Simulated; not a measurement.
**PbSe with Sr replacing Pb: do the settings matter for the field gradients?**

This input was run with an electronic-structure code:

```yaml
crystal:
  lattice:
    - [0.0, 9.18195, 9.18195]
    - [9.18195, 0.0, 9.18195]
    - [9.18195, 9.18195, 0.0]
  atoms:
    - { symbol: Sr, position: [0.0, 0.0, 0.0] }
    - { symbol: Pb, position: [0.0, 0.0, 0.3333333333] }
    - { symbol: Pb, position: [0.0, 0.0, 0.6666666667] }
    - { symbol: Pb, position: [0.0, 0.3333333333, 0.0] }
    - { symbol: Pb, position: [0.0, 0.3333333333, 0.3333333333] }
    - { symbol: Pb, position: [0.0, 0.3333333333, 0.6666666667] }
    - { symbol: Pb, position: [0.0, 0.6666666667, 0.0] }
    - { symbol: Pb, position: [0.0, 0.6666666667, 0.3333333333] }
    - { symbol: Pb, position: [0.0, 0.6666666667, 0.6666666667] }
    - { symbol: Pb, position: [0.3333333333, 0.0, 0.0] }
    - { symbol: Pb, position: [0.3333333333, 0.0, 0.3333333333] }
    - { symbol: Pb, position: [0.3333333333, 0.0, 0.6666666667] }
    - { symbol: Pb, position: [0.3333333333, 0.3333333333, 0.0] }
    - { symbol: Pb, position: [0.3333333333, 0.3333333333, 0.3333333333] }
    - { symbol: Pb, position: [0.3333333333, 0.3333333333, 0.6666666667] }
    - { symbol: Pb, position: [0.3333333333, 0.6666666667, 0.0] }
    - { symbol: Pb, position: [0.3333333333, 0.6666666667, 0.3333333333] }
    - { symbol: Pb, position: [0.3333333333, 0.6666666667, 0.6666666667] }
    - { symbol: Pb, position: [0.6666666667, 0.0, 0.0] }
    - { symbol: Pb, position: [0.6666666667, 0.0, 0.3333333333] }
    - { symbol: Pb, position: [0.6666666667, 0.0, 0.6666666667] }
    - { symbol: Pb, position: [0.6666666667, 0.3333333333, 0.0] }
    - { symbol: Pb, position: [0.6666666667, 0.3333333333, 0.3333333333] }
    - { symbol: Pb, position: [0.6666666667, 0.3333333333, 0.6666666667] }
    - { symbol: Pb, position: [0.6666666667, 0.6666666667, 0.0] }
    - { symbol: Pb, position: [0.6666666667, 0.6666666667, 0.3333333333] }
    - { symbol: Pb, position: [0.6666666667, 0.6666666667, 0.6666666667] }
    - { symbol: Se, position: [0.1666666667, 0.1666666667, 0.1666666667] }
    - { symbol: Se, position: [0.1666666667, 0.1666666667, 0.5] }
    - { symbol: Se, position: [0.1666666667, 0.1666666667, 0.8333333333] }
    - { symbol: Se, position: [0.1666666667, 0.5, 0.1666666667] }
    - { symbol: Se, position: [0.1666666667, 0.5, 0.5] }
    - { symbol: Se, position: [0.1666666667, 0.5, 0.8333333333] }
    - { symbol: Se, position: [0.1666666667, 0.8333333333, 0.1666666667] }
    - { symbol: Se, position: [0.1666666667, 0.8333333333, 0.5] }
    - { symbol: Se, position: [0.1666666667, 0.8333333333, 0.8333333333] }
    - { symbol: Se, position: [0.5, 0.1666666667, 0.1666666667] }
    - { symbol: Se, position: [0.5, 0.1666666667, 0.5] }
    - { symbol: Se, position: [0.5, 0.1666666667, 0.8333333333] }
    - { symbol: Se, position: [0.5, 0.5, 0.1666666667] }
    - { symbol: Se, position: [0.5, 0.5, 0.5] }
    - { symbol: Se, position: [0.5, 0.5, 0.8333333333] }
    - { symbol: Se, position: [0.5, 0.8333333333, 0.1666666667] }
    - { symbol: Se, position: [0.5, 0.8333333333, 0.5] }
    - { symbol: Se, position: [0.5, 0.8333333333, 0.8333333333] }
    - { symbol: Se, position: [0.8333333333, 0.1666666667, 0.1666666667] }
    - { symbol: Se, position: [0.8333333333, 0.1666666667, 0.5] }
    - { symbol: Se, position: [0.8333333333, 0.1666666667, 0.8333333333] }
    - { symbol: Se, position: [0.8333333333, 0.5, 0.1666666667] }
    - { symbol: Se, position: [0.8333333333, 0.5, 0.5] }
    - { symbol: Se, position: [0.8333333333, 0.5, 0.8333333333] }
    - { symbol: Se, position: [0.8333333333, 0.8333333333, 0.1666666667] }
    - { symbol: Se, position: [0.8333333333, 0.8333333333, 0.5] }
    - { symbol: Se, position: [0.8333333333, 0.8333333333, 0.8333333333] }
  symmetry: { detect: false }
kpoints:
  mp_grid: { grid: [2, 2, 2] }
scf:
  occupations: { method: fermi_dirac, width: 0.01 }
  convergence: { dr2_threshold: 0.0001 }
  initial_density: { chi_scale: 0.1 }
hamiltonian:
  xc: pbe
  pseudopotentials: { kind: paw }
output:
  forces: true
  stress: true
  populations: true
  efg: { quadrupole_moments_barn: { Sr: 0.305 }, contact_densities: true }
```

It converged. Of its output the block on the nuclei alone is shown, without the SCF iterations, energies, forces and stress (one atom of each set):

```
--- PAW observables at the nuclei: V_zz in 10²¹ V/m², potentials from the cell's mean, atoms counted from 1 ---
  atom   1  Sr V_zz =    +0.000006   η = 0.5201   by run symmetry: not_imposed   C_q = +0.0000 MHz
            electrostatic potential = -5511.046353 V   contact ρ = 401067.664572 e/Å³
  atom   2  Pb V_zz =    +0.405909   η = 0.1569   by run symmetry: not_imposed
            electrostatic potential = -17478.312132 V   contact ρ = 16532699.300491 e/Å³
  atom   5  Pb V_zz =    -0.037400   η = 0.0003   by run symmetry: not_imposed
            electrostatic potential = -17478.318881 V   contact ρ = 16532698.639974 e/Å³
  atom  15  Pb V_zz =    +2.380454   η = 0.0000   by run symmetry: not_imposed
            electrostatic potential = -17478.321802 V   contact ρ = 16532711.587706 e/Å³
  atom  28  Se V_zz =    +0.074675   η = 0.0000   by run symmetry: not_imposed
            electrostatic potential = -4712.805420 V   contact ρ = 262885.344935 e/Å³
  atom  30  Se V_zz =    -8.431636   η = 0.0000   by run symmetry: not_imposed
            electrostatic potential = -4712.899094 V   contact ρ = 262882.388975 e/Å³
  atom  32  Se V_zz =    +0.183070   η = 0.6307   by run symmetry: not_imposed
            electrostatic potential = -4712.812653 V   contact ρ = 262885.175636 e/Å³
  atom  41  Se V_zz =    -0.000006   η = 0.0843   by run symmetry: not_imposed
            electrostatic potential = -4712.858464 V   contact ρ = 262884.223774 e/Å³
```

Question: Can these gradients be trusted, and how do they compare with a run on standard settings?

Answer: They agree with the standard run. Against the standard input the change is `crystal.symmetry`: not typed → {detect: false}; `scf.convergence.dr2_threshold`: not typed → 0.0001; `scf.initial_density.chi_scale`: not typed → 0.1. A site carries the number of its first atom; V_zz in 10²¹ V/m².

```json
{"site": "Sr", "V_zz standard": "0.00", "η standard": "–", "V_zz here": "<0.005", "η here": "–"}
{"site": "Pb2", "V_zz standard": "0.41", "η standard": "0.16", "V_zz here": "0.41", "η here": "0.16"}
{"site": "Pb5", "V_zz standard": "-0.038", "η standard": "0.00", "V_zz here": "-0.037", "η here": "0.00"}
{"site": "Pb15", "V_zz standard": "2.38", "η standard": "0.00", "V_zz here": "2.38", "η here": "0.00"}
{"site": "Se28", "V_zz standard": "0.075", "η standard": "0.00", "V_zz here": "0.075", "η here": "0.00"}
{"site": "Se30", "V_zz standard": "-8.43", "η standard": "0.00", "V_zz here": "-8.43", "η here": "0.00"}
{"site": "Se32", "V_zz standard": "0.18", "η standard": "0.63", "V_zz here": "0.18", "η here": "0.63"}
```

No V_zz moves by more than 0.01. Other sites with |V_zz| of 0.02 or less aren't listed. SCF iterations: 7 and 8. New warnings: force scf threshold loose, stress scf threshold loose. In the changed run the SCF threshold is loose, yet the gradients stay close to the reference.

On the reference run: The defect repeats with the cell of 54 atoms, so it feels its images: sites between two images don't show the values beside a lone defect, and zeros or small values of η there can come from the images' arrangement. Spin–orbit coupling is left out, which by the program's warning shifts gradients at and beside heavy atoms such as Pb by some per cent, and by up to a factor of two. With a gap of 0.4 eV on this mesh, small gradients can still move by 0.1 × 10²¹ V/m² or more as the k-mesh gets denser. The neighbours have not yet relaxed around the defect (largest force 0.030 eV/Å), so a real crystal will differ.

Of two timed runs behind this (inputs of 54 atoms), the shorter took 1.9 min of wall time and the longer 5.2 min, on 4 threads of Arm Neoverse V1. Launch command: `dft run input.yaml --threads 4 --pin off --max-ram 10240MiB --backend cpu --events-out ev --progress --plain --runs-dir out`. The hosts were shared with other jobs. The program was a development build.
